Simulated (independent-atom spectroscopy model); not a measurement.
Calculated: specular X-ray reflectivity by Parratt recursion with Névot-Croce roughness and Henke factors; no beam divergence or background; θ is the grazing angle of incidence, not 2θ. Photon energy 8047.8 eV (λ = 1.5406 Å).

Q: A film of Fe lies on Si (density 2.33 g/cm³, roughness 0.68 nm). What thickness, density and surface roughness give this curve?

(θ (°), log₁₀ R): (0.100, -0.03), (0.150, -0.05), (0.200, -0.08), (0.250, -0.15), (0.300, -0.24), (0.350, -0.37), (0.400, -0.56), (0.450, -0.85), (0.500, -1.26), (0.550, -1.82), (0.600, -2.46), (0.650, -2.43), (0.700, -2.21), (0.750, -2.14), (0.800, -2.19), (0.850, -2.33), (0.900, -2.57), (0.950, -2.91), (1.000, -3.32), (1.050, -3.54), (1.100, -3.40), (1.150, -3.24), (1.200, -3.17), (1.250, -3.20), (1.300, -3.30), (1.350, -3.47), (1.400, -3.71), (1.450, -3.98), (1.500, -4.16), (1.550, -4.14), (1.600, -4.05), (1.650, -3.99), (1.700, -4.00), (1.750, -4.06), (1.800, -4.18), (1.850, -4.34), (1.900, -4.51), (1.950, -4.66), (2.000, -4.72), (2.050, -4.71), (2.100, -4.69), (2.150, -4.70), (2.200, -4.74), (2.250, -4.82), (2.300, -4.92), (2.350, -5.04), (2.400, -5.16), (2.450, -5.24), (2.500, -5.28), (2.550, -5.31), (2.600, -5.33), (2.650, -5.37), (2.700, -5.43), (2.750, -5.51), (2.800, -5.59), (2.850, -5.68), (2.900, -5.76), (2.950, -5.82), (3.000, -5.87), (3.050, -5.92)

A: The curve was made with thickness 9.11 nm, density 7.2 g/cm³ and roughness 0.36 nm. In a fit the fringe spacing fixes the thickness, the fringe contrast, and the critical angle where the film's is the higher one, the density, and the decay at high angle the roughness. Three successive clear minima on this grid, from 1.05° to 2°, give λ/(2Δsin θ) ≈ 9.3 nm without a refraction correction.
